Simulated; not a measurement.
Here is the system:

Cs2KMnF6:
```yaml
crystal:
  lattice:
    - [-3.14359, 3.14359, 4.66659]
    - [3.14359, -3.14359, 4.66659]
    - [3.14359, 3.14359, -4.66659]
  atoms:
    - { symbol: K, position: [0.50000, 0.50000, 0.00000] }
    - { symbol: Cs, position: [0.75000, 0.25000, 0.50000] }
    - { symbol: Cs, position: [0.25000, 0.75000, 0.50000] }
    - { symbol: Mn, position: [0.00000, 0.00000, 0.00000] }
    - { symbol: F, position: [0.77431, 0.77431, 0.00000] }
    - { symbol: F, position: [0.22569, 0.22569, 0.00000] }
    - { symbol: F, position: [0.78971, 0.78971, 0.57943] }
    - { symbol: F, position: [0.21029, 0.21029, 0.42057] }
    - { symbol: F, position: [0.78971, 0.21029, 0.00000] }
    - { symbol: F, position: [0.21029, 0.78971, 0.00000] }
```
The run is spin-polarised, in the one order tried: ferromagnetic.

This is the r²SCAN-relaxed structure.

Problem. All from the unnamed program at the r²SCAN level (PAW), unless another level is named. Estimate the Bader charges.

Solution. K +0.89, Cs +0.92, Mn +2.00, F -0.84 to -0.76 e.

Space group I4/mmm. The first step of the workflow began from a Materials Project structure, measured or hypothetical; the Crystallography Open Database copy checked does not list it. COD files the formula under space group No. 225, so this cell is another polymorph or a model. Its standing as an ambient phase is unchecked. Symmetry was held in the r²SCAN relaxation; its stability against distortions is not shown here. The final state is ferromagnetic, the only order run, not a proven ground state. The cell computed holds one magnetic atom, so no antiferromagnetic order was within reach. Other orbital occupations within this spin state were not tried. No Hubbard U is applied. Scalar-relativistic: spin–orbit coupling is off unless named, which matters more the heavier the elements.

Potentials: the later of the program's two PAW sets.
